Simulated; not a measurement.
Starting cell, YOF (space group R-3m):

```
CELL_PARAMETERS angstrom
      3.73767     2.15794    12.38231
      0.00000     2.15794    12.38231
      1.86884    -1.07897    12.38231
ATOMIC_POSITIONS crystal
  Y  0.62910 0.74180 0.74180
  Y  0.12910 0.74180 0.74180
  Y  0.87090 0.25820 0.25820
  Y  0.37090 0.25820 0.25820
  O  0.68940 0.62120 0.62120
  O  0.18940 0.62120 0.62120
  O  0.81060 0.37880 0.37880
  O  0.31060 0.37880 0.37880
  F  0.93479 0.13042 0.13042
  F  0.43479 0.13042 0.13042
  F  0.56521 0.86958 0.86958
  F  0.06521 0.86958 0.86958
```

The atoms are displaced by Q × the pattern below (from a DFPT mode at T = (0.5, 0.5, 0.5), largest move 1; Q in Å), at fixed cell. (q is in reciprocal vectors of the primitive cell; the cell shown is doubled to hold the pattern.)

```
atom      x      y       z
----  -----  -----  ------
Y1    0.000  0.000  -0.267
Y2    0.000  0.000   0.267
Y3    0.000  0.000  -0.267
Y4    0.000  0.000   0.267
O5    0.000  0.000   0.419
O6    0.000  0.000  -0.419
O7    0.000  0.000   0.419
O8    0.000  0.000  -0.419
F9    0.000  0.000   1.000
F10   0.000  0.000  -1.000
F11   0.000  0.000   1.000
F12   0.000  0.000  -1.000
```

All values below come from LDA (plane waves to 420 eV, PAW, scalar-relativistic). k mesh 10×10×10 (Γ-centred), Fermi-Dirac smearing 0.05 eV. Energies are smeared free energies. YOF is run without spin polarisation. YOF was relaxed with its symmetry unable to fall. ΔE is measured from the undisplaced structure.

```csv
Q (Å),ΔE (meV/cell)
-0.180,withheld
-0.150,869
-0.120,553
-0.090,309
-0.060,137
-0.030,34
0.000,0
0.030,34
0.060,137
0.090,309
0.120,553
0.150,869
0.180,withheld
```

Task: Fit an even polynomial form (powers 2, 4) to the given rows and predict ΔE at Q = -0.180.

Result: Least squares on the 11 given rows: ΔE = (37940)·Q² + (30490)·Q⁴, in meV/cell with Q in Å; root-mean-square residual 0.2 meV/cell. At -0.180 the fit gives 1261 meV/cell; the calculation gives 1262 meV/cell, so the extrapolation is off by -1 (-0.1 %). The quadratic term alone would give 1229 meV/cell.

(For displaced atoms, the force is minus the slope of the energy, and its curvature is a force constant, which sets phonon frequencies.)
